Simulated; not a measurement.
What DFT gives for K3Sb2Au3

```
CELL_PARAMETERS angstrom
3.08668 1.78209 7.14480
-3.08668 1.78209 7.14480
0.00000 -3.56419 7.14480
ATOMIC_POSITIONS crystal
K 0.50000 0.50000 0.50000
Au 0.50000 0.50000 0.00000
Au 0.00000 0.50000 0.50000
Au 0.50000 0.00000 0.50000
Sb 0.24230 0.24230 0.24230
Sb 0.75770 0.75770 0.75770
K 0.08070 0.08070 0.08070
K 0.91930 0.91930 0.91930
```

Level: a composed functional ({exchange: pbe, correlation: pbe, exx: {coeff: 0.19}}), no spin polarisation; 420 eV; 4×4×4 Γ-centred mesh; fermi-dirac occupations (width 0.0116 eV); the program, fixed geometry.

Q: Give the Bader charges.

A: Bader charges in e: K +0.76 to +0.80, Sb -0.40, Au -0.51. In the mean K gives up most and Au takes most.

Q: Where is the largest force?

A: The largest is on Sb6 (and as large on other atoms): 0.61 eV/Å, components (0.00, 0.00, 0.61). It makes 138° with the line to a nearest neighbour, Au2 at 2.64 Å, pointing away from it.

Q: Metal or insulator? Give the gap.

A: The gap is 1.74 eV, indirect (the least direct gap found is 1.83 eV).

Q: Describe some of the short contacts.

A: Au–Sb at 2.64 Å: least valence density 0.47 e/Å³ and ELF 0.45 there. Au–Au at 3.09 Å: least valence density 0.21 e/Å³ and ELF 0.18 there. K–K at 3.46 Å: least valence density 0.02 e/Å³ and ELF 0.01 there, so no covalent bond. These are pseudo-fields; inside the PAW spheres they differ from the all-electron ones.

Q: Is the cell too large or too small?

A: The pressure is 2.5 GPa (compression positive), so with the atoms held at these fractions the cell would first expand.

Origin: a database entry at a rescaled volume. Caveats: no spin-orbit coupling, which can shift this gap by tenths of an eV; the exchange threshold is loose for a stress; the SCF threshold is loose for a stress.

Cost: 4.3 min on 2 threads of Intel(R) Xeon(R) Platinum 8259CL CPU @ 2.50GHz (Skylake/Cascade Lake), with other jobs on the host, peak memory 5 GiB (start from the program's own first density). The time holds forces, stress, Bader, DOS, ELF.
